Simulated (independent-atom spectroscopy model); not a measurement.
# Ion backscattering of EuAl₂Cl₈

Material: EuAl₂Cl₈, density 2.541 g/cm³ (from a DFT-relaxed cell). Calculated for a thin film: kinematic factor at the mean atomic weight, Rutherford cross section in the laboratory frame with L'Ecuyer screening, area = atoms × cross section. Energy loss, isotope splitting and nuclear resonances are left out, resolution is ideal, and atoms about as light as the ion give no peak.

Conditions: 2 MeV ⁴He ions, scattering angle 160°.

```
energy (keV)  assignment  relative intensity  kinematic factor  cross section (b/sr)
        1120          Al                 8.3            0.5600                 0.223
        1288          Cl                57.5            0.6441                 0.388
        1806          Eu               100.0            0.9028                  5.39
```
